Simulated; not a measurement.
Monolayer WN₄Si₂ (MA2Z4 (prismatic core, outer Z over the empty site)-type, P-6m2 in the vacuum cell, 7 atoms) under equal strain ε along x and y, atoms relaxed, plane-wave PAW r²SCAN+D4. Strained cells keep size and symmetry, so buckling is not allowed; words on stability below refer to the unstrained layer.

| ε (%) | tension xx (N/m) | gap on the k-mesh (eV) |
|---|---|---|
| -4 | -36.33 | 3.12 |
| -2 | -16.76 | 2.85 |
| 0 | 0.00 | 2.24 |
| 2 | ? | ? |
| 4 | 26.03 | 1.31 |

Q: Fit the shown tensions and predict the withheld one.

A: A parabola gives σ = 0.05 + 779.1ε + (-3245)ε² N/m, whose slope estimates C11 + C12. At ε = 0.02 that is 14.33 N/m. The run itself gave 14.18 N/m.

Q: Do the same for the gap, with a straight line.

A: E_g = 2.26 + (-23.37)ε eV gives 1.79 eV. The run gave 1.73 eV, so a line does not hold over the range.

The layer was typed in or built on a layer type; whether it exists free-standing was not checked. The r²SCAN+D4 relaxation kept the symmetry of its start; its stability against distortions is not shown here. No spin polarisation was allowed. Spin–orbit coupling is left out wherever it is not named.

Potentials: the later of the program's two PAW sets.
